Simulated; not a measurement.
GaSb:
```
GaSb
1.0
    4.31284     0.00000     0.00000
   -2.15642     3.73503     0.00000
    0.00000     0.00000    14.15461
Ga Sb
4 4
Direct
  0.66667   0.33333   0.99977
  0.00000   0.00000   0.25049
  0.33333   0.66667   0.49977
  0.00000   0.00000   0.75049
  0.66667   0.33333   0.18776
  0.00000   0.00000   0.43698
  0.33333   0.66667   0.68776
  0.00000   0.00000   0.93698
```

Relaxed with PBEsol. DFT-PBEsol with PAW potentials gives no gap.

Q: What gap does HSE06 give on the same cell (PAW)?

A: 0.87 eV. The hybrid was solved on a coarser mesh and at special points; its gap is the smallest among all of these. On such a mesh it can open a false gap in a semimetal.

| k | v1 PBEsol | c1 PBEsol | v1 HSE06 | c1 HSE06 |
|---|---|---|---|---|
| Γ | 0.00 | 0.02 | 0.00 | 0.87 |
| A | -0.26 | 0.36 | ___ | ___ |
| K | -1.71 | 1.43 | ___ | ___ |
| H | -2.08 | 1.54 | -2.24 | 2.16 |
| M | -1.21 | 0.43 | ___ | ___ |
| L | -1.50 | 0.86 | ___ | ___ |

Q: Top valence (v1) and lowest conduction level (c1) in eV from each method's valence maximum (which need not be a listed point): supply the withheld HSE06 values.

A: 
- A, v1 HSE06: -0.27
- A, c1 HSE06: 1.04
- M, v1 HSE06: -1.31
- M, c1 HSE06: 1.08
- L, v1 HSE06: -1.62
- L, c1 HSE06: 1.47
- K, v1 HSE06: -1.84
- K, c1 HSE06: 2.11

Cost on shared cores: the PBEsol run (SCF on a 11×11×3 mesh, then bands and DOS) very roughly 5 core-minutes, the HSE06 run (SCF on 5×5×2, then a few points) very roughly 8 core-minutes; the tasks are unlike.

Space group P6_3mc. The start of the workflow was typed in or built on a structure type; the Crystallography Open Database copy checked does not list it. It is not the phase usual at ambient conditions (space group No. 216). The PBEsol relaxation kept the symmetry of its start; of distortions, only those at the zone centre were tested. Spin–orbit coupling is left out wherever it is not named.

Potentials: the earlier of the program's two PAW sets. The files were generated under PBE; for other functionals the program regenerates the frozen cores, and for LDA and PBEsol the local potential too.
